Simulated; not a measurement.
**Question.** Zn3N2 (anti-bixbyite, Ia-3) is relaxed with the unnamed program at the LDA level (PAW). What lattice parameters of the conventional cell result?

**Answer.** a = 9.576 Å.

**Question.** Give the free coordinates with the occupied sites.

**Answer.** In one choice of origin and axes:

```tsv
atom	site	symmetry	x	y	z
Zn	48e	1	0.1013	0.3503	0.1275
N	24d	2..	0.0000	0.2500	0.4804
N	8b	.-3.	0.2500	0.2500	0.2500
```

**Question.** Is it a metal or does it have a gap at this level?

**Answer.** No gap at this level.

Symmetry was held in the LDA relaxation.

Potentials: the later of the program's two PAW sets.
